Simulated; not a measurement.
The relaxation started from an entry of Materials Project.

The end point of a relaxation of MgZn₂ in a structure other than the hexagonal Laves phase (C14) that the real compound takes. Method: PBEsol (plane waves to 420 eV, PAW, scalar-relativistic).

```
CELL_PARAMETERS angstrom
      2.45441    -3.81464     0.00000
      2.45441     3.81464     0.00000
      0.00000     0.00000     5.32282
ATOMIC_POSITIONS crystal
  Mg 0.64157 0.35843 0.75000
  Mg 0.35843 0.64157 0.25000
  Zn 0.70660 0.29340 0.25000
  Zn 0.29340 0.70660 0.75000
  Zn 0.00000 0.00000 0.50000
  Zn 0.00000 0.00000 0.00000
```

**Question.** Find the space group and the Wyckoff positions (tolerance 0.01 Å).

**Answer.** Space group Cmcm (No. 63); a = 4.9088 Å, b = 7.6293 Å, c = 5.3228 Å, α = 90.00°, β = 90.00°, γ = 90.00°

```csv
atom,site,symmetry,x,y,z
Mg,4c,m2m,0.0000,0.6416,0.2500
Zn,4c,m2m,0.0000,0.2934,0.2500
Zn,4a,2/m..,0.0000,0.0000,0.0000
```

**Question.** Give the shortest distances between elements (the closest pairs, up to four, under 3.6 Å).

**Answer.** Zn–Zn 2.60 Å; Mg–Zn 2.66 Å; Mg–Mg 3.43 Å.

The volume per atom is 16.61 Å³, the band gap is no gap (metallic) and the density of states at the Fermi level is about 0.28 states/eV/atom (0.05 eV Fermi–Dirac broadening, 11×11×9 k-mesh).

No spin polarisation in the result.

The run could not lower the symmetry of its start; a shaken copy of this end point relaxes with PBEsol to P2₁/m (No. 11) at a tolerance of 0.01 Å, Cmcm (No. 63) at 0.1 Å, 0.11 eV/atom lower.
